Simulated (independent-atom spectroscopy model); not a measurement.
**Angle-resolved photoemission from 0.4 nm SrTiO₃ on SiO₂**

Model calculation of the angle-resolved photoelectron peak ratio of a uniform film on a substrate, with effective attenuation lengths from TPP-2M inelastic mean free paths (nominal band gaps) corrected for elastic scattering by the single-scattering albedo, Dirac-Hartree-Slater cross sections, magic-angle geometry in the dipole approximation. Angles are from the surface normal. Film SrTiO₃ (5.04 g/cm³) on SiO₂ (2.2 g/cm³), photon energy 1253.6 eV, peaks Ti 2p3/2 (film) and Si 2s (substrate).

Attenuation lengths: 1.37 nm for the film peak in the film, 1.80 nm for the substrate peak in the film and 2.93 nm in the substrate.

The ratio is R = R∞·[1 − exp(−d/(L_f cos θ))]/exp(−d/(L_s cos θ)), with L_f and L_s the first two lengths and R∞ = 2.081 the ratio of the bulk signals, which holds the third.

```
emission angle (°)  film/substrate ratio
                 0                 0.656
                10                 0.667
                20                 0.702
                30                 0.767
                40                 0.878
                45                 0.961
                50                  1.07
                55                  1.22
```
